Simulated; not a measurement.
## Compressing SrTl2

All numbers below come from an electronic-structure code, DFT PBEsol, scalar-relativistic, plane waves, PAW. Settings: 420 eV cutoff, 12×12×6 k-mesh, Gaussian smearing of 0.10 eV, no spin polarisation.

Reference structure (relaxed):

```yaml
crystal:
  lattice:
    - [5.09785, 0.00000, 0.00000]
    - [-2.54893, 4.41487, 0.00000]
    - [0.00000, 0.00000, 8.12339]
  atoms:
    - { symbol: Sr, position: [0.00000, 0.00000, 0.25000] }
    - { symbol: Sr, position: [0.00000, 0.00000, 0.75000] }
    - { symbol: Tl, position: [0.33333, 0.66667, 0.45230] }
    - { symbol: Tl, position: [0.66667, 0.33333, 0.95230] }
    - { symbol: Tl, position: [0.33333, 0.66667, 0.04770] }
    - { symbol: Tl, position: [0.66667, 0.33333, 0.54770] }
```

Cell and atoms are relaxed at each pressure within the symmetry of the start, at zero temperature, so transitions that lower the symmetry aren't seen. The k-mesh given is that at zero pressure and may differ at others. a, b and c are the lengths of the cell vectors above. 

Spin–orbit coupling is left out, which can shift energies with elements as heavy as these.

```
P (GPa) V (Å³/atom) V/V0  a (Å) b (Å) c (Å)  ΔH (eV/atom) space group
     -2            ?      ?      ?      ?      ?             ?               ?
      0        30.47  1.000  5.098  5.098  8.123         0.000  P6_3/mmc (194)
      2        28.90  0.948  5.030  5.030  7.914         0.370  P6_3/mmc (194)
      5        27.20  0.893  4.954  4.954  7.679         0.894  P6_3/mmc (194)
     10            ?      ?      ?      ?      ?             ?               ?
     20        22.68  0.744  4.745  4.745  6.980         3.198  P6_3/mmc (194)
     40        19.44  0.638  4.762  4.762  5.941         5.798    P6/mmm (191)
```

What stands in the row for -2 GPa?

V 32.77 Å³/atom; V/V0 1.075; a 5.193 Å; b 5.193 Å; c 8.420 Å; ΔH -0.393 eV/atom; space group P6_3/mmc (194).

What stands in the row for 10 GPa?

V 25.22 Å³/atom; V/V0 0.828; a 4.863 Å; b 4.863 Å; c 7.389 Å; ΔH 1.709 eV/atom; space group P6_3/mmc (194).

Run times: 7 of the runs behind this (inputs of 6 atoms) took 97 s to 6.2 min of wall time each (median 2.6 min), on one thread of AMD EPYC 7R32 (Zen 2) or Arm Neoverse V1. For example: PBEsol cell relaxation, 97 s. Launch command: `dft run input.yaml --threads 1 --pin off --max-ram 2560MiB --backend cpu --events-out ev --progress --plain --runs-dir out`. The hosts were shared, and the program was a development build.
